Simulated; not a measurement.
A comparison from first-principles data. Bulk modulus and its pressure derivative give the pressure that a small compression needs; a soft, simple solid makes a sensitive pressure gauge, a stiff one a good anvil or seat.

fcc Au serves as the reference. Hydrostatic compression by 5 % of the volume (V₀/V = 1.0526), no change of phase.

Levels of theory: B₀, B₀′: r²SCAN, Birch–Murnaghan fit of energy against volume; volume per atom: r²SCAN, relaxed cell.

Runs started from generated or typed cells of the structure named: fcc Au. Not checked to be the ambient phase: TiCd (P4/nmm, tP4); Ti2O (anti-CdI2 type); TiBO3 (R-3c, hR10). TiBO3 holds Ti³⁺ (d¹) but was run without starting moments or a Hubbard term, so its row may not describe the magnetic ground state. Spin–orbit coupling is left out unless named.

Model: linear estimate = B₀ × compression; P = (B₀/B₀′)[(V₀/V)^B₀′ − 1]; modulus under load = B₀ + B₀′P; relative pressure = P/P_ref.

```csv
crystal,B₀ (GPa),B₀′,V (Å³/atom),linear estimate (GPa),Murnaghan pressure (GPa),modulus there (GPa),pressure (relative)
"TiCd (P4/nmm, tP4)",90.1,5.2,18.73,4.5,5.293,118,0.58
Ti2O (anti-CdI2 type),197,4.2,12.10,9.9,19.16,277,2.1
"fcc Au, reference",153,5.9,17.53,7.7,9.159,207,1.00
"TiBO3 (R-3c, hR10)",189,4.0,9.25,9.5,10.75,232,1.17
```

Q: Check the column «Murnaghan pressure (GPa)» against the rules: one row is wrong, and what depends on it inherits the slip. Find and correct it.

A: The row of Ti2O (anti-CdI2 type) shows 19.16. From its own inputs, P = (197/4.2) × (1.0526^4.2 − 1) = 11.27 GPa. Carried on: modulus there: 197 + 4.2 × 11.27 = 244 GPa; relative pressure: 11.27/9.159 = 1.23. The other rows agree with the rules.

With the correction: By relative pressure (highest first): Ti2O (anti-CdI2 type) (1.23 ± 0.063) ≈ TiBO3 (R-3c, hR10) (1.17 ± 0.060), fcc Au (1.00 ± 0.051), TiCd (P4/nmm, tP4) (0.58 ± 0.030). The ± follows from allowances picked for this note (B₀ 5 %, B₀′ 0.4), carried to first order and added in quadrature, each row's own inputs moving alone; ≈ joins neighbours closer than their two ± added in quadrature.

B₀′ is the least certain number of such a fit, often by half a unit. Where several phases of a formula are at hand, those over 0.1 eV/atom above the lowest were not drawn (by r²SCAN where it compared them, else by the largest value; a layered or molecular lowest phase counts only with a dispersion term); other phases could lie lower still. Rows are perfect crystals in the structures named, stable or not; films, defects and interfaces will differ. Rows were sampled with a lean to familiar crystals, related or not, whatever their agreement with measurement; tables with many equal figures were not kept. Limits of the draw: no layered crystals, B₀′ of 2 to 8; no unfamiliar magnets, and cubic perovskites only if shown or known to be stable. As a rule kept out of such tables: 4f compounds, open-shell compounds run without a Hubbard term (TiBO3 is an exception here), cells found unstable in the tests at hand, cells close to a higher symmetry, and runs set to a pressure or over 12 % in volume from the crystal's fullest run.
